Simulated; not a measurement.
Which starts lead to the lowest SmB₂ cell?

Level of theory: DFT PBE, scalar-relativistic, plane waves, PAW, and for the lanthanide a 4f-in-core norm-conserving potential. Each cell gets a short relaxation within its symmetry: 690 eV, a coarse mesh through Γ, smearing of 0.2 eV, at most 16 steps to 0.08 eV/Å and 0.8 GPa. No spin polarisation. Energies are free energies per atom, good to about 0.1 eV/atom between metallic cells, end volumes are rough, and groups of ends are read at 0.1 Å.

The candidates are structure types from databases with the species swapped and random cells on Wyckoff sites, with guessed sizes.

```tsv
#	made from	sites	V start (Å³/atom)
1	ZrCu2 cell (Cmcm)	Sm 4c; B 8g	15.4
2	random sites (Immm)	Sm 2c; B 4j	15.0
3	random sites (P-1)	Sm 1a; B 1e, 1b	16.4
4	random sites (R-3m)	Sm 3a; B 6c	15.0
5	random sites (Amm2)	Sm 2b; B 4c	16.4
6	random sites (C2/m)	Sm 2b; B 4g	16.9
7	random sites (Fm-3m)	Sm 4b; B 8c	13.7
8	random sites (P6/mmm)	Sm 1b; B 2d	15.9
9	CrBr2 cell (C2/m)	Sm 2a; B 4i	15.8
10	MgPb2 cell (P-6m2)	Sm 2i; B 2g, 1e, 1b	15.2
11	random sites (P6/mmm)	Sm 1a; B 2e	17.0
12	random sites (I4/mmm)	Sm 2a; B 4e	17.6
13	HfH2 cell (I4/mmm)	Sm 2a; B 4d	11.6
14	random sites (Cmmm)	Sm 2d; B 4k	17.2
15	random sites (Immm)	Sm 2c; B 4g	14.7
16	random sites (Cmmm)	Sm 2d; B 4j	17.0
17	CaH2 cell (Cmcm)	Sm 4c; B 4c, 4b	12.2
18	ZrMo2 cell (Fd-3m)	Sm 8a; B 16d	14.8
19	Te2W cell (P6_3/mmc)	Sm 2c; B 4f	13.5
20	random sites (I4_1/amd)	Sm 4b; B 8e	16.6
21	random sites (Cmmm)	Sm 4f; B 8p	16.9
22	random sites (P6/mmm)	Sm 1a; B 2d	17.1
```

Q: Rank the ends, and say which starts fall together.

A: The lowest end has space group P6/mmm (No. 191) and 12.8 Å³/atom; only candidate 22 reaches it. The lowest start before relaxing, candidate 22, is that one. 1 other end lies within 0.1 eV/atom of it, so the top isn't resolved yet.

| # | E start (eV/atom) | E end (eV/atom) | end group | V end (Å³/atom) | finished | same end as |
| --- | --- | --- | --- | --- | --- | --- |
| 22 | 0.65 | 0.00 | P6/mmm | 12.8 | yes | - |
| 9 | 3.61 | 0.02 | Cmmm | 14.1 | yes | - |
| 3 | 2.84 | 0.16 | P-1 | 14.3 | stopped early | - |
| 20 | 1.22 | 0.18 | I4_1/amd | 13.1 | yes | - |
| 13 | 2.49 | 0.19 | I4/mmm | 15.1 | yes | - |
| 5 | 3.06 | 0.30 | Cmmm | 15.4 | stopped early | - |
| 15 | 1.31 | 0.30 | Immm | 14.5 | stopped early | - |
| 19 | 4.17 | 0.66 | P6_3/mmc | 13.9 | yes | - |
| 1 | 1.67 | 0.67 | Fmmm | 15.9 | stopped early | - |
| 4 | 2.23 | 0.79 | R-3m | 14.8 | yes | - |
| 10 | 2.61 | 0.82 | P-6m2 | 14.4 | yes | - |
| 12 | 0.89 | 0.83 | I4/mmm | 16.7 | yes | - |
| 6 | 3.41 | 0.83 | I4/mmm | 16.7 | yes | 12 |
| 21 | 1.85 | 0.86 | Pmmm | 20.3 | yes | - |
| 17 | 1.54 | 0.86 | Cmcm | 12.9 | yes | - |
| 2 | 1.66 | 0.94 | Immm | 17.8 | yes | - |
| 18 | 1.15 | 1.04 | Fd-3m | 12.5 | yes | - |
| 16 | 1.86 | 1.50 | Cmmm | 20.4 | yes | - |
| 7 | 1.97 | 1.67 | Fm-3m | 17.6 | yes | - |
| 8 | 2.20 | 2.08 | P6/mmm | 18.8 | yes | - |
| 11 | 3.84 | 2.26 | P6/mmm | 18.5 | yes | - |
| 14 | 3.72 | 2.27 | P6/mmm | 19.6 | yes | 11 |

Energies count from the lowest end; groups are read at 0.1 Å. Cells stopped early, at the step cap or the time limit, are upper bounds. Ends are matched loosely, so a merged end can be a slightly distorted copy, and ends listed apart can be strained forms of one structure.

The runs shown took about 24 CPU minutes on Arm Neoverse V1, a shared host. Some candidate types were left out of the draw beforehand, so a known form may be missing.

The lanthanide is trivalent by construction, without f bands, f moments or other valences.
